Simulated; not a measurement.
**Question.** LiSn in space group P2/m (No. 10; Li on 2n, Li on 1e, Sn on 2m, Sn on 1a) is relaxed with r²SCAN (plane waves, PAW). What lattice parameters of the conventional cell result?

**Answer.** a = 5.200 Å, b = 3.163 Å, c = 7.789 Å, β = 105.1°.

**Question.** Give the free coordinates with the occupied sites.

**Answer.** In one choice of origin and axes:

| atom | site | symmetry | x | y | z |
|---|---|---|---|---|---|
| Li | 2n | m | 0.2762 | 0.5000 | 0.3269 |
| Li | 1e | 2/m | 0.5000 | 0.5000 | 0.0000 |
| Sn | 2m | m | 0.2321 | 0.0000 | 0.6602 |
| Sn | 1a | 2/m | 0.0000 | 0.0000 | 0.0000 |

The first step of the workflow began from a Materials Project structure, measured or hypothetical; the Crystallography Open Database files this formula in space group No. 10, but the cells were not matched. Its standing as an ambient phase is unchecked. The cell was relaxed with r²SCAN under the symmetry of its start; whether a distortion lowers the energy is not shown. Axis ratios of metals converge slowly with the k-mesh, so a and c are less sure than the volume. Scalar-relativistic: spin–orbit coupling is off unless named, which matters more the heavier the elements.

Potentials: the later of the program's two PAW sets.
